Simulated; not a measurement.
**MgH₄Cl₂O₁₀: ²⁵Mg nuclear quadrupole resonance**

Cell: an entry of the Crystallography Open Database (COD) (the cell was measured well above room temperature), its atoms then relaxed with PBE in this cell.

Space group C2/m (No. 12); a = 14.3878, b = 5.2186, c = 5.4380 Å, β = 108.20°.

```csv
site,Wyckoff,site symmetry,x,y,z
Mg,2c,2/m,0.0000,0.0000,0.5000
H,8j,1,0.1446,0.1503,0.3165
Cl,4i,m,0.6191,0.0000,0.8709
O8,4i,m,0.8764,0.0000,0.6078
O10,4i,m,0.3425,0.0000,0.8475
O12,8j,1,0.5564,0.7725,0.7915
O16,4i,m,0.3041,0.0000,0.2467
```

One atom of each set is listed; the run and its k-mesh use a cell of 17 atoms with edges of 7.65, 7.65, 5.44 Å.

Method: Kohn–Sham DFT, r2SCAN, plane waves and PAW, scalar-relativistic, 500 eV cutoff, Γ-centred 5×5×5 k-points, Fermi–Dirac smearing 0.02 eV.

²⁵Mg: I = 5/2, Q = 199.4 mb (year-2017 value). Static lattice, zero field.

Problem. The simulated lines lie at 1.39, 2.74 MHz. What are |C_Q|, η and |V_zz| at Mg?

Solution. For I = 5/2 and η = 0 the lines are 3|C_Q|/20 and twice that; η pulls their ratio below 2. Here |C_Q| = 9.16 MHz, η = 0.11 and |V_zz| = 1.90 × 10²¹ V/m². The calculation gives V_zz negative; the lines don't show the sign. The site has 6 O at 2.04–2.10 Å.

The largest force is 0.8 eV/Å, so the atoms aren't at the calculated equilibrium and relaxing them would move these values. The database positions were far from equilibrium, so the relaxed structure may not be the compound's real one.

Hardware: 1 thread of Arm Neoverse V1 (aarch64; 8 cores open to the job, memory cap 3.0 GiB, no GPU), a shared host with a load of 0.5 a core. Wall time 92 s, CPU time 92 s, peak memory 1.3 GiB.
